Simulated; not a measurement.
A run. Input:

Input:
```yaml
crystal:
  lattice:
    - [4.382299945, 0.0, 0.0]
    - [-2.1911499725, 3.7951830794, 0.0]
    - [0.0, 0.0, 5.53421]
  atoms:
    - { symbol: Bi, position: [0.3333333333, 0.6666666667, 0.25] }
    - { symbol: Bi, position: [0.6666666667, 0.3333333333, 0.75] }
    - { symbol: Pt, position: [0.0, 0.0, 0.5] }
    - { symbol: Pt, position: [0.0, 0.0, 0.0] }
kpoints:
  mp_grid: { grid: [11, 11, 8] }
hamiltonian:
  xc: r2scan
  pseudopotentials: { kind: paw }
scf:
  occupations: { method: gaussian, width: 0.1 }
relax:
  f_tol: 0.01
  max_steps: 60
  cell: { stress_tol: 0.008 }
output: { eigenvalues: true }
```

Output (shortened):

```
Pseudopotential: Bi, paw, valence charge 15
Pseudopotential: Pt, paw, valence charge 18
Functional definition: r2SCAN
Crystal: 4 atoms, lattice volume = 92.043 Å³
Basis set: ecut = 500 eV, 2283 PW (Γ), exchange–correlation on 128×128×180 points (64 copies of the dense FFT grid, shifted against one another)
Bands: 40, of which v1, the nominal top of the filled ones, is band 33 counted from 1 (32 counted from 0)
Symmetry: 24 space group operations
Space group: P63/mmc (ITA 194), of the structure as read, at distance tolerance 4.5e-5 Å
k-points: 80 of 968
SCF iter   1: F=—  HF=-49896.802825 eV  |F-HF|=—  |Δ(HF+E_count)|=         —  Δρ=9.31e-3  dr2=1.11e-1  dr2_τ=3.20e-2  ethr=1.77e-3  ⟨swp⟩=6.3  Hψ=12533  notcnv=0  defer=14
preconditioner: auto → LDOS
SCF iter   2: F=—  HF=-49896.817208 eV  |F-HF|=—  |Δ(HF+E_count)|=   1.44e-2  Δρ=7.15e-3  dr2=5.32e-2  dr2_τ=1.42e-2  ethr=1.68e-4  ⟨swp⟩=2.6  Hψ=6432  notcnv=0  defer=164
SCF iter   3: F=—  HF=-49896.805837 eV  |F-HF|=—  |Δ(HF+E_count)|=   1.14e-2  Δρ=7.86e-4  dr2=7.57e-4  dr2_τ=7.56e-5  ethr=8.05e-5  ⟨swp⟩=2.2  Hψ=4626  notcnv=0  defer=164
SCF iter   4: F=—  HF=-49896.805860 eV  |F-HF|=—  |Δ(HF+E_count)|=   2.33e-5  Δρ=1.04e-4  dr2=6.63e-6  dr2_τ=5.45e-7  ethr=1.15e-6  ⟨swp⟩=2.0  Hψ=4161  notcnv=0  defer=164
SCF iter   5: F=—  HF=-49896.805869 eV  |F-HF|=—  |Δ(HF+E_count)|=   9.04e-6  Δρ=2.50e-5  dr2=3.83e-7  dr2_τ=2.79e-8  ethr=1.00e-8  ⟨swp⟩=2.0  Hψ=5399  notcnv=0  defer=164
SCF iter   6: F=-49896.805869 eV  HF=-49896.805869 eV  |F-HF|=9.26e-9  |Δ(HF+E_count)|=   1.09e-7  Δρ=4.93e-6  dr2=2.73e-8  dr2_τ=1.48e-9  ethr=1.52e-10  ⟨swp⟩=10.3  Hψ=16178  notcnv=0
SCF 1 converged in 6 iterations: F = -49896.805869 eV  dr2 = 2.73e-8
relax step   1: F+E_penalty+E_count = -49896.80586927 eV  Δ(F+E_penalty+E_count) = +0.000e0 eV  max|allowed force component| = 3.556e-17 eV/Å  Δτ_max = 0.0000 Å  P = -0.036 GPa  Ω = 92.043 Å³  (6 SCF iters, dr2 threshold 1.00e-7 eV, accepted)
Crystal: 4 atoms, lattice volume = 91.950 Å³
iter 1 solved again at ethr=4.80e-8 eV; its pass at ethr=3.10e-3 eV (dr2=3.17e-5 eV) is discarded
SCF iter   1: F=—  HF=-49896.805477 eV  |F-HF|=—  |Δ(HF+E_count)|=         —  Δρ=1.85e-4  dr2=3.31e-5  dr2_τ=4.58e-4  ethr=4.80e-8  ⟨swp⟩=3.0  Hψ=15885  notcnv=0
preconditioner: auto → LDOS
SCF iter   2: F=—  HF=-49896.805929 eV  |F-HF|=—  |Δ(HF+E_count)|=   4.52e-4  Δρ=1.38e-4  dr2=2.31e-5  dr2_τ=3.18e-6  ethr=4.80e-8  ⟨swp⟩=2.0  Hψ=5691  notcnv=0
SCF iter   3: F=—  HF=-49896.805925 eV  |F-HF|=—  |Δ(HF+E_count)|=   3.70e-6  Δρ=3.81e-5  dr2=9.61e-7  dr2_τ=5.22e-8  ethr=3.50e-8  ⟨swp⟩=2.0  Hψ=3890  notcnv=0
SCF iter   4: F=—  HF=-49896.805924 eV  |F-HF|=—  |Δ(HF+E_count)|=   1.41e-6  Δρ=1.09e-5  dr2=9.41e-8  dr2_τ=3.17e-8  ethr=1.46e-9  ⟨swp⟩=2.1  Hψ=4647  notcnv=0
SCF iter   5: F=—  HF=-49896.805924 eV  |F-HF|=—  |Δ(HF+E_count)|=   1.10e-8  Δρ=5.18e-6  dr2=2.52e-8  dr2_τ=1.70e-9  ethr=3.28e-11  ⟨swp⟩=5.2  Hψ=12596  notcnv=0
SCF iter   6: F=-49896.805924 eV  HF=-49896.805924 eV  |F-HF|=8.73e-11  |Δ(HF+E_count)|=   2.88e-9  Δρ=6.85e-7  dr2=4.25e-10  dr2_τ=1.16e-11  ethr=3.28e-11  ⟨swp⟩=4.0  Hψ=9822  notcnv=0
SCF 2 converged in 6 iterations: F = -49896.805924 eV  dr2 = 4.25e-10
relax step   2: F+E_penalty+E_count = -49896.80592391 eV  Δ(F+E_penalty+E_count) = -5.464e-5 eV  max|allowed force component| = 3.238e-17 eV/Å  Δτ_max = 0.0000 Å  P = +0.062 GPa  Ω = 91.950 Å³  energy of the carried Pulay correction = +2.434e-5 eV  (6 SCF …
Crystal: 4 atoms, lattice volume = 92.012 Å³
iter 1 solved again at ethr=1.13e-8 eV; its pass at ethr=3.10e-3 eV (dr2=7.47e-6 eV) is discarded
SCF iter   1: F=—  HF=-49896.805848 eV  |F-HF|=—  |Δ(HF+E_count)|=         —  Δρ=7.87e-5  dr2=7.92e-6  dr2_τ=7.74e-5  ethr=1.13e-8  ⟨swp⟩=3.0  Hψ=15767  notcnv=0
preconditioner: auto → LDOS
SCF iter   2: F=—  HF=-49896.805933 eV  |F-HF|=—  |Δ(HF+E_count)|=   8.46e-5  Δρ=7.37e-5  dr2=6.74e-6  dr2_τ=1.13e-6  ethr=1.13e-8  ⟨swp⟩=2.0  Hψ=5677  notcnv=0
SCF iter   3: F=—  HF=-49896.805931 eV  |F-HF|=—  |Δ(HF+E_count)|=   1.27e-6  Δρ=1.51e-5  dr2=1.60e-7  dr2_τ=8.74e-9  ethr=1.02e-8  ⟨swp⟩=2.0  Hψ=3999  notcnv=0
SCF iter   4: F=-49896.805931 eV  HF=-49896.805931 eV  |F-HF|=3.61e-9  |Δ(HF+E_count)|=   3.41e-8  Δρ=3.45e-6  dr2=9.38e-9  dr2_τ=2.37e-9  ethr=3.14e-11  ⟨swp⟩=4.0  Hψ=13851  notcnv=0
SCF 3 converged in 4 iterations: F = -49896.805931 eV  dr2 = 9.38e-9
relax step   3: F+E_penalty+E_count = -49896.80593140 eV  Δ(F+E_penalty+E_count) = -7.490e-6 eV  max|allowed force component| = 1.272e-17 eV/Å  Δτ_max = 0.0000 Å  P = -0.011 GPa  Ω = 92.012 Å³  energy of the carried Pulay correction = +7.433e-6 eV  (4 SCF …
Crystal: 4 atoms, lattice volume = 92.001 Å³
iter 1 solved again at ethr=2.05e-10 eV; its pass at ethr=3.10e-3 eV (dr2=1.35e-7 eV) is discarded
SCF iter   1: F=—  HF=-49896.805933 eV  |F-HF|=—  |Δ(HF+E_count)|=         —  Δρ=1.39e-5  dr2=1.67e-7  dr2_τ=1.71e-6  ethr=2.05e-10  ⟨swp⟩=3.0  Hψ=15939  notcnv=0
preconditioner: auto → LDOS
SCF iter   2: F=—  HF=-49896.805935 eV  |F-HF|=—  |Δ(HF+E_count)|=   1.99e-6  Δρ=1.37e-5  dr2=1.99e-7  dr2_τ=3.37e-8  ethr=2.05e-10  ⟨swp⟩=2.0  Hψ=5839  notcnv=0
SCF iter   3: F=—  HF=-49896.805935 eV  |F-HF|=—  |Δ(HF+E_count)|=   4.82e-8  Δρ=2.41e-6  dr2=4.55e-9  dr2_τ=1.94e-10  ethr=2.05e-10  ⟨swp⟩=2.0  Hψ=4627  notcnv=0
SCF iter   4: F=-49896.805935 eV  HF=-49896.805935 eV  |F-HF|=5.09e-11  |Δ(HF+E_count)|=  9.90e-10  Δρ=3.80e-7  dr2=9.89e-11  dr2_τ=1.62e-11  ethr=1.02e-12  ⟨swp⟩=3.0  Hψ=13087  notcnv=0
SCF 4 converged in 4 iterations: F = -49896.805935 eV  dr2 = 9.89e-11
relax step   4: F+E_penalty+E_count = -49896.80593490 eV  Δ(F+E_penalty+E_count) = -3.503e-6 eV  max|allowed force component| = 1.850e-17 eV/Å  Δτ_max = 0.0000 Å  P = +0.004 GPa  Ω = 92.001 Å³  energy of the carried Pulay correction = +1.062e-5 eV  (4 SCF …
Crystal: 4 atoms, lattice volume = 92.001 Å³
iter 1 solved again at ethr=1.19e-8 eV; its pass at ethr=3.10e-3 eV (dr2=7.85e-6 eV) is discarded
SCF iter   1: F=—  HF=-49896.805927 eV  |F-HF|=—  |Δ(HF+E_count)|=         —  Δρ=2.26e-6  dr2=7.00e-10  dr2_τ=5.60e-9  ethr=1.19e-8  ⟨swp⟩=4.4  Hψ=23036  notcnv=0
preconditioner: auto → LDOS
SCF iter   2: F=—  HF=-49896.805925 eV  |F-HF|=—  |Δ(HF+E_count)|=   2.02e-6  Δρ=5.21e-7  dr2=1.31e-10  dr2_τ=2.90e-11  ethr=1.06e-12  ⟨swp⟩=3.8  Hψ=8643  notcnv=0
SCF iter   3: F=—  HF=-49896.805925 eV  |F-HF|=—  |Δ(HF+E_count)|=  3.64e-11  Δρ=1.13e-7  dr2=7.64e-12  dr2_τ=2.81e-12  ethr=1.00e-12  ⟨swp⟩=1.0  Hψ=3200  notcnv=0
SCF iter   4: F=—  HF=-49896.805925 eV  |F-HF|=—  |Δ(HF+E_count)|=  7.28e-12  Δρ=4.76e-8  dr2=2.40e-12  dr2_τ=5.23e-13  ethr=1.00e-12  ⟨swp⟩=8.1  Hψ=17116  notcnv=0
SCF iter   5: F=-49896.805925 eV  HF=-49896.805925 eV  |F-HF|=2.18e-11  |Δ(HF+E_count)|=    0.00e0  Δρ=1.88e-8  dr2=2.03e-13  dr2_τ=2.57e-14  ethr=1.00e-12  ⟨swp⟩=5.0  Hψ=12277  notcnv=0
SCF 5 converged in 5 iterations: F = -49896.805925 eV  dr2 = 2.03e-13
relax step   5: F+E_penalty+E_count = -49896.80592456 eV  Δ(F+E_penalty+E_count) = +1.034e-5 eV  max|allowed force component| = 1.850e-17 eV/Å  Δτ_max = 0.0000 Å  P = +0.003 GPa  Ω = 92.001 Å³  stress off target by 6.88e-3 GPa  SCF on the basis re-selected at …
basis re-selected at this cell: Δ(F+E_penalty+E_count) = +1.034e-5 eV, ΔP =  0.000 GPa vs the last step
the relaxation is at rest under the 24 symmetry operations that the run kept from its start: a minimum is not shown …
SCF converged after 5 iterations
Stability not checked: this state was not tested for a lower state beside it, because too few of the mixer's solves of this state at the end of the SCF gave a …
Free energy (F): -49896.805925 eV
Harris-Foulkes:  -49896.805925 eV  (|F-HF|=2.18e-11)
Internal energy: -49896.798597 eV  (E = F + TS)
E sigma→0 (E₀):  -49896.802261 eV
Entropy (-TS):   -0.007328 eV (-1.832 meV/atom)
Fermi energy:    15.426715 eV
--- Per-component energies (eV) ---
  E_band       = -644.744543
  E_kinetic    = 1882.947934
  E_local      = -6972.487611  (includes V_loc(G=0)·N_el)
  E_nonlocal   = 1530.480145
  E_hartree    = 2515.900903
  E_xc         = -782.085436
  E_vxc        = -989.125782  (∫ρ·V_xc dr)
  E_paw        = -40341.439266  (= ΣΔE_a)
  E_vpaw       = -1193.645507  (= ΣTr[D̂ρ^β])
  E_aug_tail   = -0.000244  (compensation charges beyond the density's cutoff)
  E_vtau       = 65.284739  (kinetic-family band-sum trace: ∫τ·v_τ [+ j·A + Jᵃ·Aᵃ] dr)
  E_ewald      = -7731.403128
  E_core_change = 1.288105  (= ΣΔE_core)
  E_smearing   = -0.007328  (= −TS)
  E_closure    =  0.000000  (closes the sum)
  Σ components = -49896.805925   (vs F -49896.805925, Δ=0.00e0)
  [band-id]    e_kinetic+e_local+e_nonlocal+2·e_hartree+e_vxc+e_vpaw+e_augmentation_tail+e_vtau = -644.744519   (vs E_band -644.744543, Δ=2.45e-5)
--- Forces (eV/Å), atoms counted from 1 ---
  atom   1  Bi     0.00000000     0.00000000     0.00000000
  atom   2  Bi     0.00000000     0.00000000     0.00000000
  atom   3  Pt     0.00000000     0.00000000     0.00000000
  atom   4  Pt     0.00000000     0.00000000     0.00000000
  max |Σ_I F_I| component: 2.31e-17 eV/Å
--- Stress (GPa, compression-positive) ---
        0.001689       0.000000       0.000000
        0.000000       0.001689       0.000000
        0.000000       0.000000       0.006881
  P = ⅓ Tr σ = 0.0034 GPa (0.034 kbar)
--- Band table (eV; the first three rows and the last of 80) ---
  k-point 0: bands = ["-84.9312", "-84.9180", "-38.7787", "-38.5673", "-38.5673", "-38.5404", "-38.5404", "-38.5010", "-8.4273", "-8.4273", "-8.3852", "-8.3852", "-8.3844", "-8.3756", "-8.3756", "-8.3624", "-8.3403", "-8.3403", "1.7976", "4.9259", "9.1311", …
  k-point 1: bands = ["-84.9307", "-84.9185", "-38.7682", "-38.5663", "-38.5663", "-38.5414", "-38.5414", "-38.5118", "-8.4257", "-8.4257", "-8.3867", "-8.3867", "-8.3834", "-8.3743", "-8.3743", "-8.3631", "-8.3417", "-8.3417", "1.8736", "4.6943", "9.4352", …
  k-point 2: bands = ["-84.9292", "-84.9199", "-38.7385", "-38.5634", "-38.5634", "-38.5444", "-38.5444", "-38.5423", "-8.4212", "-8.4212", "-8.3912", "-8.3912", "-8.3807", "-8.3706", "-8.3706", "-8.3652", "-8.3457", "-8.3457", "2.0986", "4.1566", "10.1693", …
  k-point 79: bands = ["-84.9246", "-84.9246", "-38.6408", "-38.6408", "-38.5548", "-38.5548", "-38.5544", "-38.5544", "-8.4033", "-8.4033", "-8.3903", "-8.3903", "-8.3741", "-8.3741", "-8.3681", "-8.3681", "-8.3456", "-8.3456", "3.8876", "3.8876", "9.8450", …
--- Relaxed structure (4 steps of the walk, 4 accepted, 1 SCFs on fresh bases) ---
  F+E_penalty+E_count = -49896.80592456 eV   max|allowed force component| = 1.850e-17 eV/Å   (the final SCF, on the basis selected at the relaxed cell)
  cell:  # Å, volume = 92.0010 Å³
    - [4.379419412556535, 0.0, 0.0]
    - [-2.1897097062782676, 3.792688465100682, 0.0]
    - [0.0, 0.0, 5.538967926083853]
  atoms:
    - { symbol: Bi, position: [0.33333333333333337, 0.6666666666666669, 0.24999999999999997] }
    - { symbol: Bi, position: [0.6666666666666667, 0.33333333333333337, 0.7499999999999998] }
    - { symbol: Pt, position: [0.0, 0.0, 0.49999999999999994] }
    - { symbol: Pt, position: [0.0, 0.0, 0.0] }
```

Cost: roughly 2.3 core-minutes on shared cores.

Space group P6_3/mmc (NiAs type). The first step of the workflow began from a Materials Project structure, measured or hypothetical; the Crystallography Open Database files this formula in space group No. 194, but the cells were not matched. Its standing as an ambient phase is unchecked. The r²SCAN relaxation kept the symmetry of its start; its stability against distortions is not shown here. No spin polarisation was allowed. Spin–orbit coupling is left out wherever it is not named.

Potentials: the later of the program's two PAW sets.

The program is a plane-wave DFT code.
